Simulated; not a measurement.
# How far is this Y3AlN4 from the hull?

Level of theory: DFT PBE, scalar-relativistic, plane waves, PAW. All cells share a 420 eV cutoff and Γ-centred k meshes spaced at most about 0.3 Å⁻¹ (2π included). No spin polarisation.

Energies over the elements count from the elements' standard structures at the same level (N₂ as a molecule), with no fitted energy shifts.

All energies are static (0 K, no zero-point motion).

The competitors are the elements and 11 reference phases of this chemical system (from databases or known types, among them AlN, Y2Al, Y2AlN3, Y3Al, Y3Al2, Y5Al3, YAl, YAl2), relaxed at the same level; other known phases may be missing.

The candidate was reached from: a relaxed cell, shaken at random and relaxed again.

```xyz
8
Lattice="3.4223 0.0000 0.0000 0.0000 6.6838 0.0000 -0.1239 0.0000 4.9517" Properties=species:S:1:pos:R:3 pbc="T T T"
Y     1.6398    4.9765    2.4088
Y     3.1770    0.0000    4.9027
Y     1.6398    1.7073    2.4088
Al    0.4774    3.3419    4.6412
N     3.2866    0.0000    2.4935
N     1.5074    1.7120    0.0657
N    -0.0415    3.3419    2.8203
N     1.5074    4.9718    0.0657
```

Q: Into what would it decompose?

A: Its formation energy is -1.399 eV/atom. The lowest competing mixture at this composition is this:

| phase | space group | source | share of atoms | ΔE_f (eV/atom) |
| --- | --- | --- | --- | --- |
| AlN | P6_3mc (No. 186) | COD | 0.2500 | -1.368 |
| YN | Fm-3m (No. 225) | textbook type | 0.7500 | -1.699 |

The mixture lies at -1.616 eV/atom, and the candidate lies 0.22 eV/atom above it. The candidate matches no cell in the subsets of the Crystallography Open Database and the Materials Project at hand. A phase this far over the hull is unlikely to be made.
